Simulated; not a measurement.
Molecular dynamics on a 2×2×1 supercell (16 atoms) of GeTe2Pb (ordering on rocksalt), relaxed with r2SCAN. Forces come from PBEsol in a plane-wave code: Langevin thermostat and barostat (NPT), 1700 K, steps of 3 fs. Spin polarisation is off, nuclei are classical, and the run is far too short for thermal averages. The structure comes from a prototype and may be hypothetical.

```yaml
crystal:
  lattice:
    - [8.897487368, 0.0, 0.0]
    - [0.0, 8.897487368, 0.0]
    - [0.0, 0.0, 6.3009295426]
  atoms:
    - { symbol: Ge, position: [0.0, 0.0, 0.0] }
    - { symbol: Te, position: [0.0, 0.0, 0.5] }
    - { symbol: Pb, position: [0.25, 0.25, 0.5] }
    - { symbol: Te, position: [0.25, 0.25, 0.0] }
    - { symbol: Ge, position: [0.0, 0.5, 0.0] }
    - { symbol: Te, position: [0.0, 0.5, 0.5] }
    - { symbol: Pb, position: [0.25, 0.75, 0.5] }
    - { symbol: Te, position: [0.25, 0.75, 0.0] }
    - { symbol: Ge, position: [0.5, 0.0, 0.0] }
    - { symbol: Te, position: [0.5, 0.0, 0.5] }
    - { symbol: Pb, position: [0.75, 0.25, 0.5] }
    - { symbol: Te, position: [0.75, 0.25, 0.0] }
    - { symbol: Ge, position: [0.5, 0.5, 0.0] }
    - { symbol: Te, position: [0.5, 0.5, 0.5] }
    - { symbol: Pb, position: [0.75, 0.75, 0.5] }
    - { symbol: Te, position: [0.75, 0.75, 0.0] }
kpoints:
  mp_grid: { grid: [2, 2, 2] }
hamiltonian:
  xc: pbesol
scf:
  occupations: { method: fermi_dirac, width: 0.146 }
md:
  ensemble: npt_langevin
  temperature: 1700
  timestep: 3.0
  n_steps: 40
  initial_velocities: maxwell_boltzmann
  seed: 4210
```

Command: `dft run input.yaml --threads 4 --pin off --max-ram 3686MiB --backend cpu --events-out ev --progress --plain --runs-dir out`. Wall time 5.1 min on 4 threads of Arm Neoverse V2, on a shared host; peak host memory 2.3 GiB.

```csv
step,t (fs),T (K),free energy F from step 0 (meV/atom),kinetic energy (meV/atom),pressure (GPa),volume (Å³/atom),largest force (eV/Å)
0,0,1594,0.0,206.0,-0.70,31.18,0.00
1,3,1604,0.2,207.3,-0.70,31.18,0.11
2,6,1782,0.7,230.3,-0.59,31.17,0.22
3,9,1692,1.5,218.7,-0.57,31.15,0.32
4,12,1541,2.6,199.2,-0.54,31.12,0.45
5,15,1574,4.1,203.4,-0.41,31.08,0.59
6,18,1601,6.0,206.9,-0.28,31.04,0.73
7,21,1479,8.4,191.1,-0.20,31.01,0.88
8,24,1407,11.1,181.9,-0.06,30.96,1.04
9,27,1430,14.2,184.9,0.16,30.89,1.22
10,30,1558,18.0,201.4,0.46,30.81,1.45
11,33,1651,22.8,213.4,0.75,30.74,1.70
12,36,1721,28.0,222.5,1.05,30.66,1.95
13,39,1667,33.9,215.5,1.32,30.58,2.21
14,42,1687,40.7,218.0,1.64,30.50,2.48
15,45,1534,48.5,198.3,1.89,30.42,2.78
16,48,1323,56.9,171.0,2.13,30.34,3.07
17,51,1237,65.2,159.8,2.40,30.27,3.32
18,54,1181,73.9,152.6,2.66,30.21,3.58
19,57,1213,82.2,156.8,2.95,30.15,3.76
20,60,1106,88.5,143.0,3.13,30.09,3.84
21,63,1165,92.6,150.6,3.34,30.04,3.84
22,66,1222,95.3,157.9,3.51,30.01,3.77
23,69,1309,96.6,169.2,3.66,29.98,3.63
24,72,1305,96.7,168.6,3.72,29.96,3.47
25,75,1221,95.7,157.8,3.70,29.95,3.28
26,78,1344,93.3,173.7,3.73,29.94,3.06
27,81,1351,90.0,174.6,3.69,29.94,2.83
28,84,1454,86.6,188.0,3.73,29.92,2.61
29,87,1535,83.6,198.4,3.77,29.89,2.42
30,90,1640,79.9,212.0,3.81,29.88,2.23
31,93,1516,75.9,195.9,3.71,29.87,2.04
32,96,1554,71.9,200.9,3.69,29.86,2.00
33,99,1453,67.9,187.8,3.58,29.86,1.97
34,102,1505,64.4,194.6,3.54,29.87,1.89
35,105,1508,61.1,195.0,3.47,29.88,1.76
36,108,1341,58.5,173.3,3.31,29.91,1.64
37,111,1318,57.2,170.4,3.24,29.95,1.63
38,114,1284,56.8,166.0,3.17,30.00,1.62
39,117,1213,57.1,156.7,3.08,30.04,1.60
40,120,1245,57.5,160.9,3.03,30.09,1.57
```

The temperature starts at 1594 K, is lowest at step 20 (1106 K, 60 fs) and ends at 1245 K. The thermostat hasn't had time to restore it. The atoms start on their lattice sites with kinetic energy alone, so much of it first passes into potential energy.

Positions (Å) and forces (eV/Å) at step 40:
```
cell (Å): 8.793 0.000 0.000; 0.000 8.793 0.000; 0.000 0.000 6.227
Ge   0.292  -0.230   0.580    -0.056   0.312  -0.128
Te  -0.033   0.020   3.273    -0.114  -0.176  -0.374
Pb   2.079   2.377   2.982    -0.950  -0.968   0.058
Te   2.489   2.345  -0.071    -0.277  -0.385   0.210
Ge   0.374   3.952   0.177    -0.183   0.808  -0.008
Te  -0.006   4.921   3.119     0.779  -0.876  -0.030
Pb   2.583   6.666   3.356    -0.561   1.068   0.076
Te   1.991   6.390   0.207    -0.124  -0.486  -0.131
Ge   4.449  -0.025  -0.210    -0.307  -0.507  -0.125
Te   4.617   0.407   3.130    -0.769  -0.545  -0.280
Pb   6.582   2.592   3.412     1.362  -0.357  -0.684
Te   6.370   1.737  -0.050     0.510   0.861   1.105
Ge   4.673   4.436  -0.024    -0.208  -0.495   0.081
Te   4.205   4.267   3.208     0.607   0.638  -0.172
Pb   6.363   6.532   3.079    -0.074   0.709  -0.697
Te   6.283   6.612  -0.259     0.366   0.400   1.100
```
